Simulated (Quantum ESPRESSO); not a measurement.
**Electric field gradients in CaSnF₆ (changed cell)**

```
CELL_PARAMETERS angstrom
      0.00000     4.19783     4.26111
      4.19783     0.00000     4.26111
      4.19783     4.19783     0.00000
ATOMIC_POSITIONS crystal
  Ca 0.00000 0.00000 0.00000
  Sn 0.50000 0.50000 0.50000
  F  0.73343 0.73343 0.26657
  F  0.26657 0.26657 0.73343
  F  0.26446 0.73554 0.73554
  F  0.73554 0.26446 0.26446
  F  0.73554 0.26446 0.73554
  F  0.26446 0.73554 0.26446
```
The cell was made here from a computed Materials Project entry: strained by +1 % along the cube axis and by -0.5 % across it, atoms relaxed (PBE without dispersion, pw.x of a modified build of Quantum ESPRESSO, symmetry kept). The parent is CaSnF6 in Fm-3m; whether this form has been observed was not checked. Stability against distortions was not tested.

Computed: field gradients by PBE PAW (JTH datasets; density from pw.x of Quantum ESPRESSO, gradients reconstructed from it by a script), 22.5 Ha, k-mesh 5×5×5 through Γ.

| site | site symmetry | Vzz (10²¹ V/m²) | η_Q | ∣C_Q∣ (MHz) |
|---|---|---|---|---|
| Ca (atom 1) | 4/mmm | 0.96 | 0.00 | 0.95 (⁴³Ca) |
| Sn (atom 2) | 4/mmm | 0.69 | 0.00 | – |
| F1 (atoms 3, 4) | 4mm | 13.21 | 0.00 | – |
| F2 (atoms 5, 6, 7, 8) | m2m | 12.91 | 0.00 | – |

Quadrupole moments taken as inputs (sizes, barn, from the tables of PySCF and pymatgen): ⁴³Ca 0.0408.

Principal values are ordered |Vxx| ≤ |Vyy| ≤ |Vzz|, η = (Vxx − Vyy)/Vzz, and C_Q = eQVzz/h is given by its size. Cores are frozen. Against all-electron runs on small test molecules, this scheme's |Vzz| missed by −6 to +4 % (−29 % in KF) on F. Ca, Sn had no test against all-electron runs. Spin–orbit coupling is left out, a limit on Sn.
